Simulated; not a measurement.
ZnSe (rock salt, Fm-3m), the unnamed program at the r²SCAN level (PAW), all energies at zero smearing, with the estimated change up to a 700 eV cutoff added, with one set of potentials and settings (totals compare only within such a set). Cell of 2 atoms (1 Se, 1 Zn): -8804.862 eV.

```
element                reference phase  E (eV/atom)
-------  -----------------------------  -----------
Se         P3_121, 3 atoms in the cell   -5478.1269
Zn       P6_3/mmc, 2 atoms in the cell   -3325.6729
```

Formation energy per atom, worked out: (-8804.862 − 1×(-5478.1269) − 1×(-3325.6729))/2 = -0.531 eV/atom (-51 kJ per mol of atoms), at 0 K, without zero-point energy or fitted corrections.

This is a known high-pressure phase of the composition, computed here at zero pressure and temperature. Symmetry was held in the r²SCAN relaxation; its stability against distortions is not shown here. The references are the lowest solids computed at this level, not always the standard phases.

Potentials: the later of the program's two PAW sets.
